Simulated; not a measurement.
Relaxed-ion elastic tensor of Cs2SnI6 in space group Fm-3m (No. 225; I on 24e, Cs on 8c, Sn on 4a) in GPa (Voigt order), the unnamed program at the r²SCAN level (PAW); density 4.59 g/cm³, 46.09 Å³ per atom.

```
14.8   7.8   7.8   0.0   0.0   0.0
 7.8  14.8   7.8   0.0   0.0   0.0
 7.8   7.8  14.8   0.0   0.0   0.0
 0.0   0.0   0.0   7.3   0.0   0.0
 0.0   0.0   0.0   0.0   7.3   0.0
 0.0   0.0   0.0   0.0   0.0   7.3
```

Q: Is the crystal mechanically stable?

A: Yes: the smallest eigenvalue of C is 7.0 GPa.

Q: Work out the Voigt, Reuss and Hill averages.

A: K_V = 10.1, K_R = 10.1, K_H = 10.1; G_V = 5.8, G_R = 5.1, G_H = 5.4 GPa.

Q: Give Young's modulus, Poisson's ratio, Pugh's ratio and the universal anisotropy index.

A: E = 9KG/(3K + G) = 13.9 GPa; ν = 0.27; K/G = 1.86 (ductile by the Pugh limit of 1.75); A_U = 5G_V/G_R + K_V/K_R − 6 = 0.70.

Q: Estimate the sound speeds and the Debye temperature.

A: v_l = √((K + 4G/3)/ρ) = 1950 m/s, v_t = √(G/ρ) = 1090 m/s, mean 1210 m/s; Θ = (h/k)(3n/4πV)^(1/3) v_m = 101 K.

Q: Give the Zener ratio and Young's modulus along [100], [110] and [111].

A: A = 2C44/(C11 − C12) = 2.10; 1/E = S11 − 2(S11 − S12 − S44/2)Γ with Γ = 0, 1/4, 1/3 gives 9.4, 14.5, 17.7 GPa.

Q: Solve the Christoffel equation for the three sound speeds along [100], [110], [111].

A: Eigenvalues of C_ijkl n_j n_l equal ρv². In km/s, slowest first: [100] 1.27, 1.27, 1.79; [110] 0.87, 1.27, 2.01; [111] 1.02, 1.02, 2.08.

The r²SCAN relaxation kept the symmetry of its start; of distortions, only those at the zone centre were tested. Scalar-relativistic: spin–orbit coupling is off unless named, which matters more the heavier the elements.

Potentials: the later of the program's two PAW sets.
